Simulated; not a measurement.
The relaxed structure here is a generated cell of Be: the first start was made by placing the elements on the sites of a structure type, and the end was not matched to a known phase here, so it may be hypothetical. Known forms of Be include space group No. 194.

A relaxed structure of Be. All values below come from r2SCAN (plane waves to 500 eV, PAW, scalar-relativistic).

```xyz
1
Lattice="-1.2498 1.2498 1.2498 1.2498 -1.2498 1.2498 1.2498 1.2498 -1.2498" Properties=species:S:1:pos:R:3 pbc="T T T"
Be     0.0000     0.0000     0.0000
```

Problem. Find the space group and the Wyckoff positions (tolerance 0.01 Å).

Solution. Space group Im-3m (No. 229); a = b = c = 2.500 Å, α = β = γ = 90.00°

| atom | site | symmetry | x | y | z |
|---|---|---|---|---|---|
| Be | 2a | m-3m | 0.0000 | 0.0000 | 0.0000 |

This is the bcc (W type).

Problem. Give the shortest distances between elements (the closest pairs, up to four, under 3.6 Å).

Solution. Be–Be 2.16 Å.

The volume per atom is 7.81 Å³ and the density comes out as 1.92 g/cm³. The band gap is zero (metallic). The density of states at the Fermi level comes out as about 0.074 states/eV/atom (0.05 eV Fermi–Dirac broadening, 26×26×26 k-mesh).

No spin polarisation in the result.

The run could not lose the symmetry of its start, so the end can be a saddle point.

It was reached from a disturbed copy of a Pm-3m (No. 221) cell (simple cubic type), against which it lies -0.96 eV/atom.
